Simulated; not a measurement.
Values for one crystal, relaxed and computed with r²SCAN in a plane-wave PAW code; other levels are named.

| Item | Result |
|---|---|
| Volume per atom | 35.70 Å³ |
| Band gap | 1.12 eV (direct) |
| Formation energy from the elements (no fitted shifts) | -2504 meV/atom |
| Young's modulus | 31.2 GPa |
| Mechanical stability | stable (all eigenvalues of C positive) |
| Elastic constants (relaxed ions, GPa) | C11 = 58.2, C12 = 6.5, C44 = 7.0 |
| Hole effective mass, band 1 of 3 at the edge | 6.7 along [100], 6.7 along [110], 4.8 along [111] (mₑ) |

### Question
Pick the material that matches.
A) CsEuCl3, cubic perovskite
B) La2CN3Cl, Cmmm (Pearson symbol oS28)
C) Rb2NaScCl6, Fm-3m (Rb on 8c, Na on 4b, Sc on 4a, Cl on 24e)
D) Cs2LiIrC6N6, Fm-3m (Pearson symbol cF64)

### Answer
A, CsEuCl3, cubic perovskite

Space group Pm-3m (cubic perovskite). The workflow started from a Materials Project entry (that database holds measured and hypothetical structures alike); the Crystallography Open Database copy checked does not list it. Whether it is the stable phase at ambient conditions was not checked. Symmetry was held in the r²SCAN relaxation; whether a distortion lowers the energy is not shown. Magnetic state: ferromagnetic, chosen from 3 collinear starts compared on coarse meshes (ties went to the first, and starts can fall back to one state), not a proven ground state. The 4f shell is in the valence, and the state reached may lie above the lowest one. Other orbital occupations within this spin state were not tried. No Hubbard U is applied. The references are the lowest solids computed at this level, not always the standard phases (solids in place of the gases). Scalar-relativistic: spin–orbit coupling is off unless named, which matters more the heavier the elements.

Potentials: the later of the program's two PAW sets.
